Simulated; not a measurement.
# Data sheet: Mn (DFT)

Mn:
```xyz
1
Lattice="0.0000 1.7301 1.7301 1.7301 0.0000 1.7301 1.7301 1.7301 0.0000" Properties=species:S:1:pos:R:3 pbc="T T T"
Mn     0.0000     0.0000     0.0000
```

Space group Fm-3m (No. 225), fcc (Cu type); conventional cell a = b = c = 3.4601 Å, α = β = γ = 90.00°.

Method: plane-wave PAW PBEsol. The cell and atoms are relaxed at this level. Other levels are named where they apply.

### Cell and energy

```yaml
volume_per_atom: 10.36 Å³
density: 8.81 g/cm³
```

### Electronic structure

```yaml
electronic_character: metallic (no gap)
Density of states at the Fermi level: 1.4 states/eV per atom (mean over ±0.08 eV)
```

### Magnetism

```yaml
magnetic_order: non-magnetic (starting moments vanished)
```

### Mechanics

```yaml
Bulk modulus (Birch–Murnaghan fit): 309 GPa
Pressure derivative B′: 4.4
Elastic constants (relaxed ions, GPa): C11 = 425, C12 = 252, C44 = 191
mechanical_stability: stable (all eigenvalues of C positive)
hill_bulk_and_shear_moduli: 309 and 139 GPa
Young's modulus: 364 GPa
Poisson's ratio: 0.30
debye_temperature_from_the_elastic_constants: 607 K
```

This is a known high-temperature phase of the composition, computed here at zero pressure and temperature. The cell was relaxed with PBEsol under the symmetry of its start; whether a distortion lowers the energy is not shown. The workflow began spin-polarised and lost its moments. As this level gives no gap, shear constants depend on the k-mesh and smearing (Fermi–Dirac, 0.1 eV here). On the denser mesh and wider smearing of the elastic run this cell carries a stress of 0.4 GPa.

Potentials: the later of the program's two PAW sets.
